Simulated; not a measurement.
A starting guess for Y2N:

```xyz
3
Lattice="3.4564 0.0000 0.0000 -1.7282 2.9933 0.0000 0.0000 0.0000 5.5759" Properties=species:S:1:pos:R:3 pbc="T T T"
N      0.0000     0.0000     0.0000
Y      0.0000     1.9956     1.4051
Y      1.7282     0.9978     4.1708
```

What pressure and largest force component does DFT-r²SCAN with PAW potentials find here?

5.9 GPa and 2.13 eV/Å.

Cell and atoms are relaxed under the start's symmetry. What changes?

The volume grows by 10.5 % and the energy changes by -146 meV/atom; space group P-3m1. Structure at the end of this first relaxation, on a coarse k-mesh:
```xyz
3
Lattice="3.5140 0.0000 0.0000 -1.7570 3.0432 0.0000 0.0000 0.0000 5.9603" Properties=species:S:1:pos:R:3 pbc="T T T"
N      0.0000     0.0000     0.0000
Y      0.0000     2.0288     1.3284
Y      1.7570     1.0144     4.6319
```

The cell is a constructed one: a structure type filled with these elements; neither database checked (COD, Materials Project) lists it. Its standing as an ambient phase is unchecked. The cell was relaxed with r²SCAN under the symmetry of its start; whether a distortion lowers the energy is not shown. The run is not spin-polarised.

Potentials: the earlier of the program's two PAW sets. The files were generated under PBE; for other functionals the program regenerates the frozen cores, and for LDA and PBEsol the local potential too.
